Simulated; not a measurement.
# Strain and the gap of AlInSb2 (P-4m2)

A 4-atom cell of AlInSb2 (P-4m2) from a materials database, relaxed with r2SCAN in a PAW code. Space group P-4m2 (No. 115), tetragonal; conventional cell a = 4.498 Å, c = 6.359 Å, 32.16 Å³ an atom. Al is surrounded by 4 Sb at 2.69 Å; In is surrounded by 4 Sb at 2.82 Å; Sb is surrounded by 2 Al at 2.69 Å and 2 In at 2.82 Å.

The axes x, y and z are those of this cell:
```xyz
4
Lattice="4.4979 0.0000 0.0000 0.0000 4.4979 0.0000 0.0000 0.0000 6.3585" Properties=species:S:1:pos:R:3 pbc="T T T"
Al    0.0000    0.0000    0.0000
In    2.2489    2.2489    3.1793
Sb    0.0000    2.2489    1.4817
Sb    2.2489    0.0000    4.8768
```

Unstrained: The PBE gap is direct at Γ: 0.462 eV. With r2SCAN the gap is 0.946 eV and direct, at Γ. With HSE06 the gap is 1.189 eV and direct, at Γ. Meshes: PBE 6×6×4, r2SCAN 6×6×4, HSE06 4×4×4. Strains are changes of length per length, and xy shears are angles. After each strain the atoms were relaxed again with r2SCAN within the symmetry that the strain leaves, so tilts or polar shifts that break it weren't tested; points keep the names that they have in the unstrained zone. No spin polarisation and no zero-point or thermal motion.

Changes of the least gap in eV (an overlap counts as a negative gap):

| strain | volume change (%) | space group | PBE | r2SCAN | HSE06 | energy rise, r2SCAN (meV/atom) |
| --- | --- | --- | --- | --- | --- | --- |
| isotropic -3.72 % on every length | -10.7 | P-4m2 | +0.303 | +0.051 | +0.122 | 70.9 |
| xy shear, engineering strain (angle) -0.87 % | 0.0 | C222 | -0.022 | -0.022 | -0.023 | 0.1 |
| uniaxial -4.15 % along x | -4.2 | Pmm2 | -0.096 | -0.273 | -0.210 | 16.8 |
| biaxial -5.05 % in x and y, z held | -9.8 | P-4m2 | +0.089 | -0.177 | -0.107 | 64.9 |

Isotropic -3.72 % on every length. HSE06: the gap goes from 1.189 to 1.311 eV (+0.122 eV); it turns from direct (Γ) to indirect (Γ → M); with r2SCAN the top three valence levels at Γ, grouped 2+1 from the top over 165 meV, become 2+1 over 256 meV. Stress change with r2SCAN, compression positive: xx +7.33, yy +7.33, zz +7.23 GPa.

Xy shear, engineering strain (angle) -0.87 %. HSE06: the gap goes from 1.189 to 1.166 eV (-0.023 eV); with r2SCAN the top three valence levels at Γ, grouped 2+1 from the top over 165 meV, become 1+1+1 over 187 meV. Stress change with r2SCAN, compression positive: xx 0.00, yy 0.00, zz 0.00, xy +0.16 GPa.

Uniaxial -4.15 % along x, other directions held. HSE06: the gap goes from 1.189 to 0.979 eV (-0.210 eV); it turns from direct (Γ) to indirect (Γ → R [(1/2, 0, 1/2)]); the R points, equivalent before, split by 314 meV, and the conduction bottom lies at those like (1/2, 0, 1/2); with r2SCAN the top three valence levels at Γ, grouped 2+1 from the top over 165 meV, become 1+1+1 over 502 meV. Stress change with r2SCAN, compression positive: xx +4.18, yy +1.02, zz +1.71 GPa.

Biaxial -5.05 % in x and y, z held. HSE06: the gap goes from 1.189 to 1.082 eV (-0.107 eV); it turns from direct (Γ) to indirect (Γ → M); with r2SCAN the top three valence levels at Γ, grouped 2+1 from the top over 165 meV, become 2+1 over 488 meV. Stress change with r2SCAN, compression positive: xx +7.17, yy +7.17, zz +5.07 GPa.

Spin-orbit coupling is left out, which matters wherever the heavy atoms make up the band edges.

The meshes of the hybrids are coarse, so their gaps aren't converged to the digits shown.

The splittings at Γ are without spin-orbit coupling, which regroups them where it is of like size or larger.

Wall time of the runs with 4 atoms in the input: PBE single point (5 runs), 3.4 to 5.6 s each; r2SCAN single point (5 runs), 7.2 to 12 s each; HSE06 single point (5 runs), 66 s to 1.7 min each. They ran on 4 threads of Arm Neoverse V1. Launch command: `dft run input.yaml --threads 4 --pin off --max-ram 4608MiB --backend cpu --events-out ev --progress --plain --runs-dir out`. The times give a sense of scale, and aren't a controlled comparison. The hosts were shared, and the program was a development build.
